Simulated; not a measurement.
Ti$_{2}$N (anti-rutile)

```yaml
crystal:
  lattice:
    - [4.86134, 0.00000, 0.00000]
    - [0.00000, 4.86134, 0.00000]
    - [0.00000, 0.00000, 2.97954]
  atoms:
    - { symbol: Ti, position: [0.79698, 0.20302, 0.50000] }
    - { symbol: Ti, position: [0.20302, 0.79698, 0.50000] }
    - { symbol: Ti, position: [0.29698, 0.29698, 0.00000] }
    - { symbol: Ti, position: [0.70302, 0.70302, 0.00000] }
    - { symbol: N, position: [0.50000, 0.50000, 0.50000] }
    - { symbol: N, position: [0.00000, 0.00000, 0.00000] }
```

The slice is a (010) plane (indices of the conventional cell) through the point (0.797, 0.203, 0.500) (fractional), spanned by u = [001] and v = [100] in vectors of this cell: u (2.98 Å) and v (4.86 Å, at 90° to u). It covers one period; positions are fractions (u, v).

Method: LDA (plane waves to 420 eV, PAW, scalar-relativistic). k mesh 10×10×16. Inside the PAW spheres the values are not all-electron values, and peaks at nuclei hang on which shells count as valence. Ti2N is run without spin polarisation. Ti2N was relaxed with its symmetry unable to fall.

Three fields on this plane, each scaled to ten steps between its own extremes (0 low, 9 high; the total valence density on a logarithmic scale, the potential cut 8 eV below its top; x marks points blanked near nuclei; v = 0 in the bottom row):

Map A
```
|xxxxx057750xxxx|
|xxxxx168861xxxx|
|xxxx04799740xxx|
|xx003689986300x|
|002467888876420|
|556677777777665|
|888765433456788|
|998640000004689|
|997400xxxx00479|
|98620xxxxxx0268|
|9850xxxxxxxx058|
|8750xxxxxxxx057|
|8750xxxxxxxx057|
|98610xxxxxx0168|
|987400xxxx00478|
|998640000004689|
|887765322356778|
|556676655667665|
|001467777776410|
|xx003677776300x|
|xxxx04788740xxx|
|xxxxx168861xxxx|
|xxxxx057750xxxx|
|xxxxx057750xxxx|
```

Map B
```
|xxxxx002200xxxx|
|xxxxx014410xxxx|
|xxxx10366301xxx|
|xx200157751002x|
|000013566531000|
|000122222222100|
|222210000001222|
|442100122100124|
|542002xxxx20024|
|43102xxxxxx2013|
|4300xxxxxxxx003|
|5301xxxxxxxx103|
|5310xxxxxxxx013|
|65102xxxxxx2015|
|763001xxxx10036|
|764100011000146|
|443222222222234|
|111235677653211|
|000026899862000|
|xx200489984002x|
|xxxx01588510xxx|
|xxxxx025520xxxx|
|xxxxx013310xxxx|
|xxxxx002200xxxx|
```

Map C
```
|xxxxx510015xxxx|
|xxxxx410014xxxx|
|xxxx52000025xxx|
|xx952000000259x|
|543200000000234|
|111000000000011|
|000001233210000|
|000024688642000|
|000249xxxx94200|
|00138xxxxxx8310|
|0015xxxxxxxx510|
|0015xxxxxxxx510|
|0015xxxxxxxx510|
|00148xxxxxx8410|
|001259xxxx95210|
|000136899863100|
|001135677653110|
|111235677653211|
|554345677654345|
|xx965567765569x|
|xxxx75566557xxx|
|xxxxx544445xxxx|
|xxxxx633336xxxx|
|xxxxx621126xxxx|
```

Problem. Assign the maps to these fields: electron localisation function (ELF); valence electron density; electrostatic potential energy of an electron, from the cell's mean.

Solution. A is the electrostatic potential energy of an electron, from the cell's mean; B is the electron localisation function (ELF); C is the valence electron density.
